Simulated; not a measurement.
Input file for the unnamed code:

Unnamed-code input:
```yaml
crystal:
  lattice:
    - [5.4143282504, 0.0, 0.0]
    - [0.0, 5.4143282504, 0.0]
    - [0.0, 0.0, 3.3034815909]
  atoms:
    - { symbol: Zr, position: [0.2965436285, 0.2965436285, 0.0] }
    - { symbol: Zr, position: [0.7034563715, 0.7034563715, 0.0] }
    - { symbol: Zr, position: [0.2034563715, 0.7965436285, 0.5] }
    - { symbol: Zr, position: [0.7965436285, 0.2034563715, 0.5] }
    - { symbol: N, position: [0.0, 0.0, 0.0] }
    - { symbol: N, position: [0.5, 0.5, 0.5] }
kpoints:
  mp_grid: { grid: [8, 8, 12] }
  band_path:
    path:
      - [[0.0, 0.0, 0.0], [0.0, 0.5, 0.0], [0.5, 0.5, 0.0], [0.0, 0.0, 0.0], [0.0, 0.0, 0.5], [0.0, 0.5, 0.5], [0.5, 0.5, 0.5], [0.0, 0.0, 0.5]]  # Γ-X-M-Γ-Z-R-A-Z
      - [[0.0, 0.5, 0.0], [0.0, 0.5, 0.5]]  # X-R
      - [[0.5, 0.5, 0.0], [0.5, 0.5, 0.5]]  # M-A
    npoints: 12
hamiltonian:
  xc: r2scan
  pseudopotentials: { paw: { folder: ./paw }, kind: paw }
scf:
  n_extra_bands: 12
  convergence: { dr2_threshold: 0.0000000001 }
  occupations: { method: gaussian, width: 0.05 }
checkpoint: { write: metal.run }
output:
  forces: true
  stress: true
  eigenvalues: true
  cutoff_correction: 700 eV
  dos:
    e_range: [-15.0, 12.0]
    de: 0.05
    nscf_kmesh: { grid: [12, 12, 19] }
    projected: { site_lists: { cell: [N, Zr] } }
```

Output (shortened):

```
Pseudopotentials: kind: paw
Pseudopotential: Zr, paw, valence charge 12
Pseudopotential: N, paw, valence charge 5
Functional definition: r2SCAN
Crystal: 6 atoms, lattice volume = 96.841 Å³
Basis set: ecut = 500 eV, 2457 PW (Γ), exchange–correlation on 160×160×100 points (64 copies of the dense FFT grid, shifted against one another)
Bands: 41, of which v1, the nominal top of the filled ones, is band 29 counted from 1 (28 counted from 0)
Symmetry: 16 space group operations
Space group: P42/mnm (ITA 136), of the structure as read, at distance tolerance 4.6e-5 Å
k-points: 105 of 768
PAW frozen core: Zr, regenerated for the run's functional
PAW frozen core: N, regenerated for the run's functional
Initial density: superposition of atomic densities (chi_scale 0.1, normalization cell, long waves kept (reshape's long-wave potential 0.00 eV rms))
Initial wavefunctions: pseudopotential atomic-orbital guess
Eigensolver: davidson
Functional: x = r2scan, c = r2scan; τ floored in thin density (d = 2e-4 eV/Å³)
iter 1 solved again at ethr=1.13e-3 eV; its pass at ethr=3.10e-3 eV (dr2=6.58e-1 eV) is discarded
SCF iter   1: F=—  HF=-17557.641010 eV  |F-HF|=—  |Δ(HF+E_count)|=         —  Δρ=3.04e-2  dr2=6.60e-1  dr2_τ=1.83e-1  ethr=1.13e-3  ⟨swp⟩=2.1  Hψ=20478  notcnv=0
all-band conjugate gradients solve this SCF's bands
preconditioner: auto → Kerker (q_TF=auto, 2.505 Å⁻¹)
SCF iter   2: F=—  HF=-17558.102052 eV  |F-HF|=—  |Δ(HF+E_count)|=   4.61e-1  Δρ=1.96e-2  dr2=3.09e-1  dr2_τ=1.30e-2  ethr=1.13e-3  ⟨swp⟩=3.1  Hψ=8220  notcnv=0
SCF iter   3: F=—  HF=-17558.176327 eV  |F-HF|=—  |Δ(HF+E_count)|=   7.43e-2  Δρ=7.03e-3  dr2=6.38e-2  dr2_τ=9.56e-3  ethr=5.33e-4  ⟨swp⟩=2.9  Hψ=8191  notcnv=0  defer=1
SCF iter   4: F=—  HF=-17558.166385 eV  |F-HF|=—  |Δ(HF+E_count)|=   9.94e-3  Δρ=1.95e-3  dr2=6.87e-3  dr2_τ=2.99e-4  ethr=1.10e-4  ⟨swp⟩=1.9  Hψ=6220  notcnv=0  defer=197
SCF iter   5: F=—  HF=-17558.165242 eV  |F-HF|=—  |Δ(HF+E_count)|=   1.14e-3  Δρ=8.56e-4  dr2=8.10e-4  dr2_τ=4.08e-5  ethr=1.18e-5  ⟨swp⟩=2.1  Hψ=5234  notcnv=0  defer=198
SCF iter   6: F=—  HF=-17558.165042 eV  |F-HF|=—  |Δ(HF+E_count)|=   2.00e-4  Δρ=1.30e-4  dr2=1.74e-5  dr2_τ=1.01e-6  ethr=1.40e-6  ⟨swp⟩=2.0  Hψ=5160  notcnv=0  defer=198
SCF iter   7: F=—  HF=-17558.165048 eV  |F-HF|=—  |Δ(HF+E_count)|=   6.20e-6  Δρ=2.28e-5  dr2=4.50e-7  dr2_τ=2.56e-8  ethr=3.01e-8  ⟨swp⟩=2.9  Hψ=6867  notcnv=0  defer=198
SCF iter   8: F=—  HF=-17558.165048 eV  |F-HF|=—  |Δ(HF+E_count)|=   4.16e-9  Δρ=4.64e-6  dr2=1.94e-8  dr2_τ=1.23e-9  ethr=7.75e-10  ⟨swp⟩=2.0  Hψ=5210  notcnv=0  defer=198
SCF iter  10: F=-17558.165048 eV  HF=-17558.165048 eV  |F-HF|=7.28e-12  |Δ(HF+E_count)|=  3.49e-10  Δρ=1.70e-7  dr2=3.30e-11  dr2_τ=1.22e-12  ethr=1.00e-12  ⟨swp⟩=9.8  Hψ=18616  notcnv=0
SCF 1 converged in 10 iterations: F = -17558.165048 eV  dr2 = 3.30e-11
NSCF: frozen V_eff on 111 k-points
NSCF: frozen V_eff on 280 k-points
SCF converged after 10 iterations
Free energy (F): -17558.165048 eV
Harris-Foulkes:  -17558.165048 eV  (|F-HF|=7.28e-12)
Internal energy: -17558.161680 eV  (E = F + TS)
E sigma→0 (E₀):  -17558.163364 eV
Entropy (-TS):   -0.003368 eV (-0.561 meV/atom)
Estimated correction to a cutoff of 700 eV: -0.016734 eV
Fermi energy:    14.986306 eV
--- Per-component energies (eV) ---
  E_band       = -334.545585
  E_kinetic    = 1524.820270
  E_local      = -2621.351305  (includes V_loc(G=0)·N_el)
  E_nonlocal   = 364.717529
  E_hartree    = 871.328553
  E_xc         = -715.367970
  E_vxc        = -977.638078  (∫ρ·V_xc dr)
  E_paw        = -12183.966948  (= ΣΔE_a)
  E_vpaw       = -424.857219  (= ΣTr[D̂ρ^β])
  E_aug_tail   = -0.000009  (compensation charges beyond the density's cutoff)
  E_vtau       = 57.106127  (kinetic-family band-sum trace: ∫τ·v_τ [+ j·A + Jᵃ·Aᵃ] dr)
  E_ewald      = -4797.623702
  E_core_change = -0.718097  (= ΣΔE_core)
  E_smearing   = -0.003368  (= −TS)
  E_closure    = 0.000000  (closes the sum)
  Σ components = -17558.165048   (vs F -17558.165048, Δ=0.00e0)
  [band-id]    e_kinetic+e_local+e_nonlocal+2·e_hartree+e_vxc+e_vpaw+e_augmentation_tail+e_vtau = -334.545580   (vs E_band -334.545585, Δ=4.93e-6)
--- Forces (eV/Å), atoms counted from 1 ---
  atom   1  Zr    -0.00004142    -0.00004142     0.00000000
  atom   2  Zr     0.00004142     0.00004142     0.00000000
  atom   3  Zr     0.00004142    -0.00004142     0.00000000
  atom   4  Zr    -0.00004142     0.00004142     0.00000000
  atom   5  N      0.00000000     0.00000000     0.00000000
  atom   6  N      0.00000000     0.00000000     0.00000000
  max |Σ_I F_I| component: 3.47e-18 eV/Å
--- Stress (GPa, compression-positive) ---
       -0.006818       0.000000       0.000000
        0.000000      -0.006818       0.000000
        0.000000       0.000000       0.001172
  P = ⅓ Tr σ = -0.0042 GPa (-0.042 kbar)
  The stress holds the Pulay correction. Without it, at fixed plane waves, as pw.x and ABINIT print it: P = -0.1130 GPa
  The stress includes an estimate of the error left by incomplete SCF convergence (largest component  0.0000 GPa …
--- Band table (eV; the first three rows and the last of 105) ---
  k-point 0: bands = ["-35.5250", "-35.3790", "-35.3790", "-35.3192", "-13.7317", "-13.1325", "-13.0333", "-13.0333", "-12.7836", "-12.6050", "-12.5124", "-12.5124", "-12.3835", "-12.3799", "-12.3799", "-12.3530", "-1.3759", "0.1669", "8.8587", "8.8587", "9.5604", "10.6225", "10.6225", "10.8933", "11.4411", "12.9425", "15.0839", "15.7449", "15.8684", "16.0165", "16.0165", "16.4359", "16.5573", "16.5573", "17.4538", "17.9824", "17.9824", "17.9944", "20.1862", "20.1862", "20.5990"]
  k-point 1: bands = ["-35.5189", "-35.3765", "-35.3765", "-35.3201", "-13.7108", "-13.1170", "-13.0193", "-13.0193", "-12.8090", "-12.6177", "-12.5459", "-12.5459", "-12.4285", "-12.3859", "-12.3859", "-12.3635", "-1.3324", "0.1522", "8.9663", "8.9663", "9.4442", "10.6277", "10.6277", "11.0677", "11.3572", "13.0448", "14.9773", "15.4242", "15.4242", "15.4838", "16.0533", "16.5890", "17.0782", "17.0782", "17.5462", "17.9055", "17.9055", "18.2217", "20.3464", "20.3464", "20.5880"]
  k-point 2: bands = ["-35.5018", "-35.3697", "-35.3697", "-35.3232", "-13.6510", "-13.0716", "-12.9790", "-12.9790", "-12.8749", "-12.6626", "-12.6342", "-12.6342", "-12.5447", "-12.4067", "-12.4067", "-12.3952", "-1.2136", "0.1038", "9.2379", "9.2543", "9.2543", "10.6372", "10.6372", "11.1280", "11.4741", "13.3250", "14.7046", "14.7046", "14.7057", "15.0612", "16.3137", "17.0239", "17.6294", "17.6294", "17.7198", "17.7198", "17.7518", "18.8646", "20.4073", "20.4157", "20.7659"]
  k-point 104: bands = ["-35.3793", "-35.3793", "-35.3458", "-35.3458", "-13.5264", "-13.5264", "-13.2304", "-13.2304", "-12.6413", "-12.6413", "-12.6263", "-12.6263", "-12.6246", "-12.6246", "-12.4793", "-12.4793", "-0.5466", "-0.5466", "9.7913", "9.7913", "9.9660", "9.9660", "10.2620", "10.2620", "13.3470", "13.3470", "14.1757", "14.1757", "14.5952", "14.5952", "16.1394", "16.1394", "17.6434", "17.6434", "19.0266", "19.0266", "19.8781", "19.8781", "20.6830", "20.6830", "20.7314"]
  band table: 41 of 41 bands, residual norms ≤ 1.0e-3 eV
```

Cost: around 2.4 core-minutes (rough) on shared cores.

Space group P4_2/mnm (anti-rutile). The workflow started from a Materials Project entry (that database holds measured and hypothetical structures alike); the Crystallography Open Database copy checked does not list it. Whether it is the stable phase at ambient conditions was not checked. The cell was relaxed with r²SCAN under the symmetry of its start; whether a distortion lowers the energy is not shown. The run is not spin-polarised. Scalar-relativistic: spin–orbit coupling is off unless named, which matters more the heavier the elements.

Potentials: the earlier of the program's two PAW sets. The files were generated under PBE; for other functionals the program regenerates the frozen cores, and for LDA and PBEsol the local potential too.

The unnamed code is a plane-wave DFT program.
